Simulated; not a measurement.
GdBPd3:
```
CELL_PARAMETERS angstrom
      4.30966     0.00000     0.00000
      0.00000     4.30966     0.00000
      0.00000     0.00000     4.30966
ATOMIC_POSITIONS crystal
  Gd 0.00000 0.00000 0.00000
  Pd 0.00000 0.50000 0.50000
  Pd 0.50000 0.00000 0.50000
  Pd 0.50000 0.50000 0.00000
  B  0.50000 0.50000 0.50000
```
The run is spin-polarised, in the one order tried: ferromagnetic.

This is the r²SCAN-relaxed structure.

### Question
All from r²SCAN in a plane-wave PAW code, unless another level is named. Give the Bader charges.

### Answer
Gd +1.74, Pd -0.57, B -0.04 e.

Space group Pm-3m (cubic perovskite). The workflow started from an entry of the Crystallography Open Database (COD), whose measured cell edge is 4.146 Å, much shorter than the relaxed 4.310 Å. The cell here has every boron site filled; the measured sample may hold less boron, so the charges belong to this idealised cell. Whether it is the stable phase at ambient conditions was not checked. Symmetry was held in the r²SCAN relaxation; its stability against distortions is not shown here. Magnetic state: ferromagnetic, the only order run, not a proven ground state. Caveat: open 4f shells can settle in a state that is not the lowest. Other orbital occupations within this spin state were not tried. No Hubbard U is applied. Spin–orbit coupling is left out wherever it is not named.

Potentials: the later of the program's two PAW sets.
